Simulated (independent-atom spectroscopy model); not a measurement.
## X-ray fluorescence of ErFe₂SiC

Material: ErFe₂SiC, density 8.145 g/cm³ (from a DFT-relaxed cell). Calculated with the Sherman equation for a thick sample under monochromatic light: primary fluorescence only, ideal detector. Only a fixed set of main lines is modelled (Kα, Kβ; from Sc Lℓ, Lη, Lα, Lβ1-4,6,15, Lγ1-3; from Gd Mα and Mβ, which are rough), and Siegbahn partners within 80 eV are merged at their weighted mean. Lines under 1 keV or 0.3 % are left out.

Conditions: 30 keV photons, incidence 90°, take-off 30° from the surface.

| energy (keV) | assignment | relative intensity | depth (μm) |
| --- | --- | --- | --- |
| 1.405 | Er Mα1,2 | 0.71 | 0.28 |
| 6.151 | Er Lℓ | 2.8 | 3.4 |
| 6.400 | Fe Kα1,2 | 100.0 | 3.7 |
| 6.944 | Er Lα1,2 | 88.7 | 4.6 |
| 7.058 | Er Lη | 1.6 | 4.7 |
| 7.058 | Fe Kβ1,3 | 17.1 | 4.7 |
| 7.745 | Er Lβ4 | 10.7 | 3.0 |
| 7.811 | Er Lβ1 | 39.0 | 3.1 |
| 7.909 | Er Lβ6 | 0.62 | 3.2 |
| 7.939 | Er Lβ3 | 15.4 | 3.2 |
| 8.189 | Er Lβ2,15 | 11.4 | 3.4 |
| 9.088 | Er Lγ1 | 6.3 | 2.8 |
| 9.412 | Er Lγ2,3 | 5.1 | 2.5 |

The depth is the 1/e sampling depth of each line in this geometry.

No peak is listed for Si, C: its lines are not excited, lie outside the range or fall under the cut.
